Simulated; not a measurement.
LiCl (wurtzite, P6_3mc) at seven volumes, the unnamed program at the PBEsol level (PAW), shape and atoms relaxed at each. One row is withheld.

```json
[
 {"V (Å³/atom)": "18.341", "P (GPa)": "2.95", "gap on the k-mesh (eV)": "6.16"},
 {"V (Å³/atom)": "18.946", "P (GPa)": "1.81", "gap on the k-mesh (eV)": "6.05"},
 {"V (Å³/atom)": "19.551", "P (GPa)": "?", "gap on the k-mesh (eV)": "?"},
 {"V (Å³/atom)": "20.155", "P (GPa)": "0.00", "gap on the k-mesh (eV)": "5.84"},
 {"V (Å³/atom)": "20.760", "P (GPa)": "-0.72", "gap on the k-mesh (eV)": "5.75"},
 {"V (Å³/atom)": "21.365", "P (GPa)": "-1.32", "gap on the k-mesh (eV)": "5.66"},
 {"V (Å³/atom)": "21.969", "P (GPa)": "-1.84", "gap on the k-mesh (eV)": "5.58"}
]
```

Fit the shown pressures and predict the withheld one.

P = (3/2)B₀(x^(7/2) − x^(5/2))[1 + (3/4)(B′ − 4)(x − 1)] with x = (V₀/V)^(2/3). Least squares on the six rows gives V₀ = 20.154 Å³/atom, B₀ = 25.6 GPa, B′ = 4.25. At V = 19.551, x = 1.0205 and P = 0.83 GPa. The run itself gave 0.83 GPa.

Do the same for the gap.

A parabola in y = ln(V/V₀) gives E_g = 5.84 + (-3.2)y + (2)y² eV; at y = -0.0304 that is 5.94 eV. The run gave 5.94 eV.

The workflow started from a Materials Project entry (that database holds measured and hypothetical structures alike); the Crystallography Open Database copy checked does not list it. It is not the phase usual at ambient conditions (space group No. 225). The PBEsol relaxation kept the symmetry of its start; its stability against distortions is not shown here.

Potentials: the later of the program's two PAW sets.
